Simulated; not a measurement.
Co (fcc (Cu type)), relaxed with r²SCAN+D4 (plane waves, PAW): a = 3.502 Å, b = 3.502 Å, c = 3.502 Å, α = 90.00°, β = 90.00°, γ = 90.00°.

- B₀ by P(V) fit (GPa): 219
- K_Hill (GPa): 213
- G_Hill (GPa): 107
- Θ_D (K): 515
- spin order and moments (μB): ferromagnetic; net 1.83 per atom; largest site about 1.9

Q: The same phase is relaxed and computed with PBEsol in the same code. What are the cell and these values now?

A: a = 3.468 Å, b = 3.468 Å, c = 3.468 Å, α = 90.00°, β = 90.00°, γ = 90.00°.

B₀ by P(V) fit (GPa): 245
K_Hill (GPa): 241
G_Hill (GPa): 116
Θ_D (K): 536
spin order and moments (μB): ferromagnetic; net 1.62 per atom; largest site about 1.7

Spin orders computed, not proven ground states: Co, fcc (Cu type) with r²SCAN+D4 ferromagnetic; Co, fcc (Cu type) with PBEsol ferromagnetic. Not the usual ambient phase: Co, fcc (Cu type). All cells were relaxed under the symmetry of their starts (and spin orders); stability against distortions was not tested throughout.

Potentials: the later of the program's two PAW sets.

The program is a plane-wave DFT code.
